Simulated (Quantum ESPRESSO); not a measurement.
## Al3GaP3Si (input and log of a self-consistent run)

Computed values, not a measurement. The program is pw.x of Quantum ESPRESSO 7.5 (plane-wave density functional theory). The cell is made up: 8 atoms on a zincblende/diamond lattice, with randomly drawn elements, strain and displacements, not relaxed. PseudoDojo standard norm-conserving files (v0.5 for PBE, v0.4.1 for LDA and PBEsol) set the functional; there is no spin polarisation, spin-orbit coupling or dispersion term, and the masses in the input are unused placeholders. A spin-polarised start on this cell or one of its family kept no moment.

Input:

```
&control calculation='scf', pseudo_dir='./dojo.nc.sr.pbe.v0_5.standard.upf', outdir='./o', disk_io='medium', tprnfor=.true., tstress=.true. /
&system ibrav=0, nat=8, ntyp=4, nbnd=31, ecutwfc=79.96652505, nosym=.true., tot_charge=0,
 occupations='smearing', smearing='fd', degauss=0.0073498644
/
&electrons conv_thr=7.350e-09, electron_maxstep=60, /
ATOMIC_SPECIES
Al 1.0 Al.upf
Ga 1.0 Ga.upf
P 1.0 P.upf
Si 1.0 Si.upf
CELL_PARAMETERS angstrom
5.3684 -0.0524 0.0211
-0.0524 5.3737 -0.043
0.0211 -0.043 5.2932
ATOMIC_POSITIONS angstrom
Al -0.0225 -0.009 -0.068
Ga -0.0126 2.6753 2.679
Al 2.6946 0.0207 2.5987
Al 2.6629 2.727 -0.0523
P 1.335 1.2705 1.3131
Si 1.3596 3.9629 3.9247
P 3.9924 1.2688 3.9826
P 4.0075 4.0376 1.2782
K_POINTS automatic
6 6 6 1 1 1
```

The log is shortened where brackets say so; the opening notice, blank lines, dates and the lines on written files are dropped, and the path of the files is cut. It prints rydbergs, bohrs and kilobars, and counts compression as positive stress.

```
     Program PWSCF v.7.5
     Parallel version (MPI & OpenMP), running on       1 processor cores
     Number of MPI processes:                 1
     Threads/MPI process:                     1
     [start-up lines left out]
     bravais-lattice index     =            0
     lattice parameter (alat)  =      10.1454  a.u.
     unit-cell volume          =    1030.2843 (a.u.)^3
     number of atoms/cell      =            8
     number of atomic types    =            4
     number of electrons       =        41.00
     number of Kohn-Sham states=           31
     kinetic-energy cutoff     =      79.9665  Ry
     charge density cutoff     =     319.8661  Ry
     scf convergence threshold =      7.3E-09
     mixing beta               =       0.7000
     number of iterations used =            8  plain     mixing
     Exchange-correlation= PBE
                           (   1   4   3   4   0   0   0)
     [axes and pseudopotential details left out]
   Cartesian axes
     site n.     atom                  positions (alat units)
         1        Al     tau(   1) = (  -0.0041910  -0.0016764  -0.0126660  )
         2        Ga     tau(   2) = (  -0.0023469   0.4983146   0.4990037  )
         3        Al     tau(   3) = (   0.5019095   0.0038557   0.4840467  )
         4        Al     tau(   4) = (   0.4960049   0.5079445  -0.0097417  )
         5        P      tau(   5) = (   0.2486637   0.2366496   0.2445845  )
         6        Si     tau(   6) = (   0.2532458   0.7381493   0.7310340  )
         7        P      tau(   7) = (   0.7436441   0.2363329   0.7418187  )
         8        P      tau(   8) = (   0.7464567   0.7520633   0.2380838  )
     number of k points=   108  Fermi-Dirac smearing, width (Ry)=  0.0073
     Number of k-points >= 100: set verbosity='high' to print them.
     Dense  grid:    99567 G-vectors     FFT dimensions: (  60,  60,  60)
     Estimated max dynamical RAM per process >     128.09 MB
     Initial potential from superposition of free atoms
     starting charge      40.9890, renormalised to      41.0000
     Starting wfcs are   37 randomized atomic wfcs
     total cpu time spent up to now is       29.1 secs
     per-process dynamical memory:   103.8 Mb
     Self-consistent Calculation
     iteration #  1     ecut=    79.97 Ry     beta= 0.70
     Davidson diagonalization with overlap
     ethr =  1.00E-02,  avg # of iterations =  5.2
     Threshold (ethr) on eigenvalues was too large:
     Diagonalizing with lowered threshold
     Davidson diagonalization with overlap
     ethr =  7.26E-04,  avg # of iterations =  2.0
     total cpu time spent up to now is      174.1 secs
     total energy              =    -216.90469108 Ry
     estimated scf accuracy    <       0.30900016 Ry
     iteration #  2     ecut=    79.97 Ry     beta= 0.70
     Davidson diagonalization with overlap
     ethr =  7.54E-04,  avg # of iterations =  2.0
     total cpu time spent up to now is      243.1 secs
     total energy              =    -216.95199472 Ry
     estimated scf accuracy    <       0.05956454 Ry
     iteration #  3     ecut=    79.97 Ry     beta= 0.70
     Davidson diagonalization with overlap
     ethr =  1.45E-04,  avg # of iterations =  6.3
     total cpu time spent up to now is      319.5 secs
     total energy              =    -216.96522953 Ry
     estimated scf accuracy    <       0.01765674 Ry
     iteration #  4     ecut=    79.97 Ry     beta= 0.70
     Davidson diagonalization with overlap
     ethr =  4.31E-05,  avg # of iterations =  5.8
     total cpu time spent up to now is      395.5 secs
     total energy              =    -216.96957657 Ry
     estimated scf accuracy    <       0.00154953 Ry
     iteration #  5     ecut=    79.97 Ry     beta= 0.70
     Davidson diagonalization with overlap
     c_bands:  1 eigenvalues not converged
     c_bands:  1 eigenvalues not converged
     ethr =  3.78E-06,  avg # of iterations =  8.6
     total cpu time spent up to now is      479.7 secs
     total energy              =    -216.96981713 Ry
     estimated scf accuracy    <       0.00011308 Ry
     iteration #  6     ecut=    79.97 Ry     beta= 0.70
     Davidson diagonalization with overlap
     ethr =  2.76E-07,  avg # of iterations =  2.2
     total cpu time spent up to now is      564.5 secs
     total energy              =    -216.96984912 Ry
     estimated scf accuracy    <       0.00001163 Ry
     iteration #  7     ecut=    79.97 Ry     beta= 0.70
     Davidson diagonalization with overlap
     ethr =  2.84E-08,  avg # of iterations =  2.1
     total cpu time spent up to now is      651.2 secs
     total energy              =    -216.96985239 Ry
     estimated scf accuracy    <       0.00000110 Ry
     iteration #  8     ecut=    79.97 Ry     beta= 0.70
     Davidson diagonalization with overlap
     ethr =  2.69E-09,  avg # of iterations =  2.4
     total cpu time spent up to now is      719.5 secs
     total energy              =    -216.96985269 Ry
     estimated scf accuracy    <       0.00000015 Ry
     iteration #  9     ecut=    79.97 Ry     beta= 0.70
     Davidson diagonalization with overlap
     ethr =  3.76E-10,  avg # of iterations =  2.2
     total cpu time spent up to now is      786.6 secs
     total energy              =    -216.96985273 Ry
     estimated scf accuracy    <       0.00000002 Ry
     iteration # 10     ecut=    79.97 Ry     beta= 0.70
     Davidson diagonalization with overlap
     ethr =  5.36E-11,  avg # of iterations =  2.6
     total cpu time spent up to now is      840.2 secs
     End of self-consistent calculation
     Number of k-points >= 100: set verbosity='high' to print the bands.
     the Fermi energy is     6.2904 ev
!    total energy              =    -216.96985274 Ry
     estimated scf accuracy    <          1.1E-09 Ry
     smearing contrib. (-TS)   =      -0.00798449 Ry
     internal energy E=F+TS    =    -216.96186824 Ry
     The total energy is F=E-TS. E is the sum of the following terms:
     one-electron contribution =     -93.78129197 Ry
     hartree contribution      =      71.08848511 Ry
     xc contribution           =     -64.10577219 Ry
     ewald contribution        =    -130.16328919 Ry
     convergence has been achieved in  10 iterations
     Forces acting on atoms (cartesian axes, Ry/au):
     atom    1 type  1   force =    -0.00122941    0.02389812    0.00315565
     atom    2 type  2   force =    -0.02215426   -0.01148713   -0.04069046
     atom    3 type  1   force =     0.00811631   -0.01299267   -0.00048281
     atom    4 type  1   force =     0.00896856   -0.03758785    0.04027858
     atom    5 type  3   force =    -0.01222273    0.03902630   -0.02110546
     atom    6 type  4   force =     0.00006340    0.02534862   -0.01140494
     atom    7 type  3   force =     0.01279133    0.00524398    0.00540323
     atom    8 type  3   force =     0.00566679   -0.03144938    0.02484621
     Total force =     0.104695     Total SCF correction =     0.000043
     Computing stress (Cartesian axis) and pressure
          total   stress  (Ry/bohr**3)                   (kbar)     P=      119.73
   0.00084346   0.00003225   0.00010665          124.08        4.74       15.69
   0.00003225   0.00079802   0.00003491            4.74      117.39        5.14
   0.00010665   0.00003491   0.00080032           15.69        5.14      117.73
     init_run     :     27.94s CPU     28.84s WALL (       1 calls)
     electrons    :    764.53s CPU    811.13s WALL (       1 calls)
     forces       :     12.87s CPU     12.99s WALL (       1 calls)
     stress       :     45.58s CPU     45.74s WALL (       1 calls)
     [timing details left out]
     PWSCF        :  14m11.43s CPU  14m59.77s WALL
     JOB DONE.
```

In other units: free energy -2952.025 eV for the cell, pressure 11.97 GPa, largest force component 1.046 eV/Å. A rerun of this cell at 1377 eV and a 8 x 8 x 8 mesh moved values by no more than 0.003 eV in energy, 0.03 GPa in stress and 0.008 eV/Å in force.